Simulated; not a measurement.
Relaxed MoS2 (3R-MoS2 type, space group R3m):

```
CELL_PARAMETERS angstrom
      1.55780     0.89940     5.78545
     -1.55780     0.89940     5.78545
      0.00000    -1.79879     5.78545
ATOMIC_POSITIONS crystal
  Mo 0.00004 0.00004 0.00004
  S  0.75647 0.75647 0.75647
  S  0.57679 0.57679 0.57679
```

Scan: atom 3 (S, nearest neighbour Mo at 2.381 Å; its periodic images, 3.1 Å or more away, move with it) is displaced towards the nearest neighbour, direction (-0.654, -0.378, 0.655) in Cartesian axes, by s. The other atoms stay.

The numbers are results of PBEsol-D3(BJ) (plane waves to 420 eV, PAW, scalar-relativistic), not measurements. k mesh 10×10×10 (Γ-centred), Fermi-Dirac smearing 0.05 eV. E stands for the smeared free energy. Left out: 1 of 11 points, with atoms too close for the PAW data. As the smearing reaches across the gap at some points, energies and forces of such displacements shift with the k mesh and the smearing. MoS2 is run without spin polarisation. MoS2 was relaxed with its symmetry unable to fall. This is one of several known forms of MoS2; the measured ambient cells at hand have space group No. 194. The zero of ΔE is the undisplaced structure. The last digit holds for this mesh only.

| s (Å) | ΔE (meV/cell) |
|---|---|
| -0.480 | 979.6 |
| -0.384 | 687.9 |
| -0.288 | 425.1 |
| -0.192 | withheld |
| -0.096 | 57.4 |
| 0.000 | 0.0 |
| 0.096 | 70.6 |
| 0.192 | 315.5 |
| 0.288 | 795.6 |
| 0.384 | 1590.5 |

Fit a polynomial form (powers 2, 3, 4) to the given rows and predict ΔE at s = -0.192.

Least squares on the 9 given rows: ΔE = (6996)·s² + (7972)·s³ + (4748)·s⁴, in meV/cell with s in Å; root-mean-square residual 3.98 meV/cell. At -0.192 the fit gives 207.9 meV/cell; the calculation gives 208.0 meV/cell, so the interpolation is off by -0.1 (-0.0 %). The quadratic term alone would give 257.9 meV/cell.

(For displaced atoms, the force is minus the slope of the energy, and its curvature is a force constant, which sets phonon frequencies.)
